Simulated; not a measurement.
Hf3TiN3: a first pass over candidate cells

The calculation used DFT PBE, scalar-relativistic, plane waves, PAW. Each cell gets a short relaxation within its symmetry: 420 eV, a coarse mesh through Γ, smearing of 0.2 eV, at most 16 steps to 0.08 eV/Å and 0.8 GPa. Magnetic atoms start with parallel moments. Energies are free energies per atom, good to about 0.1 eV/atom between metallic cells, end volumes are rough, and groups of ends are read at 0.1 Å.

The candidates are structure types from databases with the species swapped, cells proposed by chemical analogy and random cells on Wyckoff sites, with guessed sizes. Not shown: 11 further candidates, unfinished, in doubt or set aside.

```csv
#,made from,sites,V start (Å³/atom)
1,random sites (Pmmm),"Hf 1h, 2j; Ti 1f; N 2l, 1a",15.3
2,random sites (P-6m2),"Hf 3k; Ti 1a; N 2i, 1b",17.3
3,random sites (Pm-3m),Hf 3d; Ti 1b; N 3c,17.8
4,proposed by analogy (P4/mmm),"Hf 1b, 2h; Ti 1a; N 2g, 1d",14.2
5,random sites (P6/mmm),Hf 3g; Ti 1b; N 3f,18.0
6,proposed by analogy (Pm-3m),Hf 3c; Ti 1a; N 3d,14.2
7,random sites (P6/mmm),"Hf 2e, 1a; Ti 1b; N 3f",16.5
8,random sites (P4mm),"Hf 2c, 1a; Ti 1a; N 2c, 1b",18.4
9,random sites (P-6m2),"Hf 3j; Ti 1f; N 1e, 2g",15.9
10,proposed by analogy (P4/mmm),"Hf 1c, 2e; Ti 1a; N 2f, 1d",14.2
11,Mg3BN3 cell (Pmmm),"Hf 1a, 2t; Ti 1c; N 1f, 2q",12.4
12,Ca3BN3 cell (P4/mmm),"Hf 2h, 1a; Ti 1b; N 2g, 1c",13.9
13,random sites (Pm-3m),Hf 3c; Ti 1a; N 3d,15.2
```

Task: What does the screen give?

Result: The lowest end has space group P4/mmm (No. 123) and 12.7 Å³/atom; candidates 4, 11 and 12 all fall into it. The lowest start before relaxing, candidate 4, is one of them. 1 other end lies within 0.1 eV/atom of it, so the top isn't resolved yet.

| # | E start (eV/atom) | E end (eV/atom) | end group | V end (Å³/atom) | finished | same end as |
| --- | --- | --- | --- | --- | --- | --- |
| 11 | 1.87 | 0.00 | P4/mmm | 12.7 | yes | - |
| 4 | 0.12 | 0.00 | P4/mmm | 12.7 | yes | 11 |
| 12 | 2.69 | 0.00 | P4/mmm | 12.7 | yes | 11 |
| 10 | 0.15 | 0.07 | P4/mmm | 12.9 | yes | - |
| 13 | 0.36 | 0.12 | Pm-3m | 12.8 | yes | - |
| 6 | 0.21 | 0.12 | Pm-3m | 12.8 | yes | 13 |
| 3 | 0.93 | 0.17 | Pm-3m | 12.8 | yes | 13 |
| 8 | 2.47 | 1.54 | P4mm | 18.4 | stopped early | - |
| 2 | 5.78 | 1.70 | P-6m2 | 16.4 | stopped early | - |
| 5 | 2.31 | 2.20 | P6/mmm | 20.5 | yes | - |
| 1 | 5.07 | 2.25 | Pmmm | 16.8 | yes | - |
| 9 | 6.34 | 2.47 | P-6m2 | 18.8 | stopped early | - |
| 7 | 4.97 | 3.38 | P6/mmm | 22.9 | yes | - |

Energies count from the lowest end; groups are read at 0.1 Å. Cells stopped early, at the step cap or the time limit, are upper bounds. Ends are matched loosely, so a merged end can be a slightly distorted copy, and ends listed apart can be strained forms of one structure.

These runs have no spin–orbit coupling, which can matter for Hf. The starting moments died out in most of the four lowest ends; another start or a finer mesh might hold them. The runs shown took about 62 CPU minutes on Arm Neoverse V2, a shared host. Some types were kept out of the candidates beforehand, so the set may lack a known form.
